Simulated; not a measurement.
A run. Input:

Input:
```yaml
crystal:
  lattice:
    - [3.1293296842, 0.0, 0.0]
    - [-1.5646648421, 2.7100790033, 0.0]
    - [0.0, 0.0, 10.767914943]
  atoms:
    - { symbol: Hf, position: [0.6666666667, 0.3333333333, 0.889047782] }
    - { symbol: Hf, position: [0.3333333333, 0.6666666667, 0.110952218] }
    - { symbol: Hf, position: [0.3333333333, 0.6666666667, 0.389047782] }
    - { symbol: Hf, position: [0.6666666667, 0.3333333333, 0.610952218] }
    - { symbol: O, position: [0.0, 0.0, 0.75] }
    - { symbol: O, position: [0.0, 0.0, 0.25] }
kpoints:
  mp_grid: { grid: [15, 15, 4] }
basis: { xc_grid: 2 }
hamiltonian:
  xc: pbesol
  pseudopotentials: { paw: { folder: ./paw }, kind: paw }
scf:
  occupations: { method: gaussian, width: 0.05 }
relax:
  f_tol: 0.002
  max_steps: 60
  cell: { stress_tol: 0.015 }
output: { eigenvalues: true }
```

Output (shortened):

```
Pseudopotential: Hf, paw, valence charge 26
Pseudopotential: O, paw, valence charge 6
Functional definition: PBEsol
Crystal: 6 atoms, lattice volume = 91.320 Å³
Basis set: ecut = 420 eV, 1751 PW (Γ), exchange–correlation on 48×48×144 points (8 copies of the dense FFT grid, shifted against one another)
Bands: 70, of which v1, the nominal top of the filled ones, is band 58 counted from 1 (57 counted from 0)
Symmetry: 24 space group operations
Space group: P63/mmc (ITA 194), of the structure as read, at distance tolerance 4.5e-5 Å
k-points: 81 of 900
SCF 1 converged in 11 iterations: F = -63521.534369 eV  dr2 = 4.23e-8
relax step   1: F+E_penalty+E_count = -63521.53436886 eV  Δ(F+E_penalty+E_count) = +0.000e0 eV  max|allowed force component| = 2.226e-2 eV/Å  Δτ_max = 0.0000 Å  P = +0.049 GPa  Ω = 91.320 Å³  (11 SCF iters, dr2 threshold 1.00e-7 eV, accepted)
Crystal: 6 atoms, lattice volume = 91.599 Å³
Basis set: ecut = 420 eV, 1753 PW (Γ), exchange–correlation on 48×48×144 points (8 copies of the dense FFT grid, shifted against one another)
SCF 2 converged in 7 iterations: F = -63521.532079 eV  dr2 = 5.70e-8
relax step   2: F+E_penalty+E_count = -63521.53207895 eV  Δ(F+E_penalty+E_count) = +2.290e-3 eV  max|allowed force component| = 1.232e-1 eV/Å  Δτ_max = 0.0057 Å  P = -0.554 GPa  Ω = 91.599 Å³  energy of the carried Pulay correction = -3.775e-4 eV  (7 SCF …
Crystal: 6 atoms, lattice volume = 91.330 Å³
the search or the solves at the SCF's close seem to have found levels that the self-consistency loop had missed (the run counts 1) …
SCF 3 converged in 10 iterations: F = -63521.534427 eV  dr2 = 4.65e-13
relax step   3: F+E_penalty+E_count = -63521.53442677 eV  Δ(F+E_penalty+E_count) = -5.791e-5 eV  max|allowed force component| = 3.253e-4 eV/Å  Δτ_max = 0.0009 Å  P = +0.017 GPa  Ω = 91.330 Å³  energy of the carried Pulay correction = -1.336e-5 eV  (10 SCF iters, accepted)
Crystal: 6 atoms, lattice volume = 91.342 Å³
SCF 4 converged in 6 iterations: F = -63521.534412 eV  dr2 = 3.80e-11
relax step   4: F+E_penalty+E_count = -63521.53441153 eV  Δ(F+E_penalty+E_count) = +1.524e-5 eV  max|allowed force component| = 2.120e-4 eV/Å  Δτ_max = 0.0000 Å  P = -0.005 GPa  Ω = 91.342 Å³  energy of the carried Pulay correction = -2.944e-5 eV  (6 SCF …
Crystal: 6 atoms, lattice volume = 91.342 Å³
Basis set: ecut = 420 eV, 1753 PW (Γ), exchange–correlation on 48×48×150 points (8 copies of the dense FFT grid, shifted against one another)
WARN: eigensolver did not converge (k=27) …
SCF 5 converged in 9 iterations: F = -63521.534424 eV  dr2 = 1.44e-16
  Residual-converged pass: ⟨swp⟩=2.3  Hψ=6917  notcnv=2  max |occ|·‖R‖ = 3.1e-8 eV (tolerance 1.0e-8 eV)  dr2=1.44e-16  dr2_onsite=1.89e-15  max |Δocc| = 5.1e-13
relax step   5: F+E_penalty+E_count = -63521.53442388 eV  Δ(F+E_penalty+E_count) = -1.235e-5 eV  max|allowed force component| = 2.084e-4 eV/Å  Δτ_max = 0.0000 Å  P = -0.005 GPa  Ω = 91.342 Å³  stress off target by 6.79e-3 GPa  SCF on the basis re-selected at …
SCF converged after 9 iterations
Stability not checked: this state was not tested for a lower state beside it, because too few of the mixer's solves of this state at the end of the SCF gave a …
Free energy (F): -63521.534424 eV
Harris-Foulkes:  -63521.534424 eV  (|F-HF|=0.00e0)
Internal energy: -63521.532332 eV  (E = F + TS)
E sigma→0 (E₀):  -63521.533378 eV
Entropy (-TS):   -0.002092 eV (-0.349 meV/atom)
Fermi energy:    19.611312 eV
--- Per-component energies (eV) ---
  E_band       = 194.173726
  E_kinetic    = 1977.890825
  E_local      = -24779.638156  (includes V_loc(G=0)·N_el)
  E_nonlocal   = 368.522398
  E_hartree    = 12083.174059
  E_xc         = -1202.669320
  E_vxc        = -1203.907438  (∫ρ·V_xc dr)
  E_paw        = -30618.689453  (= ΣΔE_a)
  E_vpaw       = -335.043764  (= ΣTr[D̂ρ^β])
  E_aug_tail   = 0.001743  (compensation charges beyond the density's cutoff)
  E_ewald      = -21355.199229
  E_core_change = 5.074800  (= ΣΔE_core)
  E_smearing   = -0.002092  (= −TS)
  E_closure    = 0.000000  (closes the sum)
  Σ components = -63521.534424   (vs F -63521.534424, Δ=0.00e0)
--- Forces (eV/Å), atoms counted from 1 ---
  atom   1  Hf     0.00000000     0.00000000     0.00020839
  atom   2  Hf     0.00000000     0.00000000    -0.00020839
  atom   3  Hf     0.00000000     0.00000000     0.00020839
  atom   4  Hf     0.00000000     0.00000000    -0.00020839
  atom   5  O      0.00000000     0.00000000     0.00000000
  atom   6  O      0.00000000     0.00000000     0.00000000
  max |Σ_I F_I| component: 3.70e-17 eV/Å
--- Stress (GPa, compression-positive) ---
       -0.003841       0.000000       0.000000
        0.000000      -0.003841       0.000000
        0.000000       0.000000      -0.006787
  P = ⅓ Tr σ = -0.0048 GPa (-0.048 kbar)
--- Band table (eV; the first three rows and the last of 81) ---
  k-point 0: bands = ["-42.4399", "-42.4160", "-42.3800", "-42.3558", "-11.7907", "-11.3046", "-11.2234", "-10.7802", "-10.7802", "-10.7387", "-10.7387", "-10.6844", "-10.6833", "-10.6833", "-10.6409", "-10.6409", "-0.8778", "-0.7899", "7.6426", "7.6525", …
  k-point 1: bands = ["-42.4374", "-42.4211", "-42.3748", "-42.3584", "-11.7524", "-11.4744", "-11.0460", "-10.7758", "-10.7758", "-10.7478", "-10.7478", "-10.7305", "-10.6740", "-10.6740", "-10.6454", "-10.6454", "-0.8649", "-0.8027", "7.6429", "7.6510", …
  k-point 2: bands = ["-42.4303", "-42.4303", "-42.3656", "-42.3656", "-11.6422", "-11.6422", "-10.8595", "-10.8595", "-10.7638", "-10.7638", "-10.7638", "-10.7638", "-10.6577", "-10.6577", "-10.6577", "-10.6577", "-0.8338", "-0.8338", "7.6452", "7.6452", …
  k-point 80: bands = ["-42.3537", "-42.3537", "-42.3309", "-42.3309", "-11.4167", "-11.4167", "-11.3772", "-11.3772", "-11.3204", "-11.3204", "-11.1410", "-11.1410", "-11.0305", "-11.0305", "-10.7940", "-10.7940", "-0.4904", "-0.4904", "7.6624", "7.6624", …
--- Relaxed structure (4 steps of the walk, 3 accepted, 1 SCFs on fresh bases) ---
  F+E_penalty+E_count = -63521.53442388 eV   max|allowed force component| = 2.084e-4 eV/Å   (the final SCF, on the basis selected at the relaxed cell)
  cell:  # Å, volume = 91.3415 Å³
    - [3.1287862020630497, 0.0, 0.0]
    - [-1.5643931010315248, 2.7096083339968327, 0.0]
    - [0.0, 0.0, 10.7742227455169]
  atoms:
    - { symbol: Hf, position: [0.6666666666666666, 0.3333333333333333, 0.8889635827755489] }
    - { symbol: Hf, position: [0.3333333333333333, 0.6666666666666666, 0.11103641722445104] }
    - { symbol: Hf, position: [0.3333333333333333, 0.6666666666666666, 0.388963582775549] }
    - { symbol: Hf, position: [0.6666666666666666, 0.3333333333333333, 0.611036417224451] }
    - { symbol: O, position: [0.0, 0.0, 0.7499999999999999] }
    - { symbol: O, position: [0.0, 0.0, 0.24999999999999997] }
```

Cost: about 2.6 core-minutes (a rough figure) on shared cores.

Space group P6_3/mmc. The start of the workflow was typed in or built on a structure type; neither database checked (COD, Materials Project) lists it. Its standing as an ambient phase is unchecked. Symmetry was held in the PBEsol relaxation; its stability against distortions is not shown here. The run is not spin-polarised. Scalar-relativistic: spin–orbit coupling is off unless named, which matters more the heavier the elements.

Potentials: the earlier of the program's two PAW sets. The files were generated under PBE; for other functionals the program regenerates the frozen cores, and for LDA and PBEsol the local potential too.

The program is a plane-wave DFT code.
